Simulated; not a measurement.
CHF3 on a (100) slab of Cu (Fm-3m (No. 225)), 4 planes, outer planes Cu (top) and Cu (bottom), 1 a cell of 25.4 Å², relaxed and still whole (its atoms last):

```
CELL_PARAMETERS angstrom
5.03937 0.00000 0.00000
0.00000 5.03937 0.00000
0.00000 0.00000 25.58536
ATOMIC_POSITIONS crystal
Cu 0.25000 0.25000 0.31268
Cu 0.25000 0.75000 0.31268
Cu 0.75000 0.25000 0.31268
Cu 0.75000 0.75000 0.31268
Cu 0.50000 0.50000 0.38232
Cu 0.50000 0.00000 0.38232
Cu 0.00000 0.50000 0.38232
Cu 0.00000 0.00000 0.38232
Cu 0.75026 0.74969 0.45344
Cu 0.75028 0.25024 0.45338
Cu 0.24961 0.74967 0.45337
Cu 0.24959 0.25026 0.45331
Cu 0.99999 0.00010 0.52252
Cu 0.00042 0.49959 0.52248
Cu 0.49927 0.00039 0.52174
Cu 0.49982 0.49975 0.52246
F 0.61591 0.86148 0.70441
C 0.67248 0.81073 0.65420
F 0.62928 0.54904 0.64499
F 0.93385 0.86027 0.64603
H 0.55042 0.93246 0.62767
```

Method: DFT PBE+D3(BJ), scalar-relativistic, plane waves, PAW. Cutoff 420 eV; k points 4×4×1 on the computed 21-atom cell (Γ-centred); Gaussian smearing, width 0.10 eV; no spin polarisation. A dipole correction removes the field between periodic images along c.

It binds with 0.27 eV a molecule against the clean slab and the free molecule (no zero-point or thermal terms); its shortest contact is H–Cu 2.74 Å. Take first-order desorption with no barrier to adsorption, no reaction on the face and an assumed prefactor of 10^13 s⁻¹.

Problem. How long does a molecule stay at 300 K?

Solution. τ = ν⁻¹·exp(E/k_BT) with k_BT = 0.0259 eV: E/k_BT = 10.4, so τ ≈ 3×10^-9 s. At about one hit a site a second (10⁻⁶ mbar) the coverage is near τ × 1 s⁻¹, so a layer needs roughly 3×10^2 mbar.

Problem. Where does its peak lie in a desorption experiment heated at 5 K/s?

Solution. The peak obeys E/(k_B·T_p²) = (ν/β)·exp(−E/k_BT_p). Solving gives T_p ≈ 106 K (E/k_BT_p = 29.6). An error of 0.1 eV in E moves it by about 39 K, and larger molecules have larger prefactors, which lowers it.

Problem. Is this physisorption or chemisorption?

Solution. The tightest contact, H–Cu 2.74 Å, is 1.68 times the sum of covalent radii, and deformation and lateral interaction add up to -0.05 eV; about 0.02 e cross the plane between them. This is physisorption.

Spin polarisation was left out, and a magnetic state may lie lower.

Wall-clock times, where recorded: PBE+D3(BJ) cell relaxation, 3.8 s on 8 threads; PBE+D3(BJ) single point (3 runs, 5 to 21 atoms), 1.8 to 24 s each on 8 threads; PBE+D3(BJ) relaxation (4 runs, 5 to 21 atoms), 15 s to 8.2 min each on 4 to 8 threads. They ran on various Arm Neoverse and Intel Xeon processors. Launch command of the longest: `dft run input.yaml --threads 8 --pin off --max-ram 20480MiB --backend cpu --events-out ev --progress --plain --runs-dir out`. The times give a sense of scale, and aren't a controlled comparison. The hosts were shared with other jobs. The program was a development build.
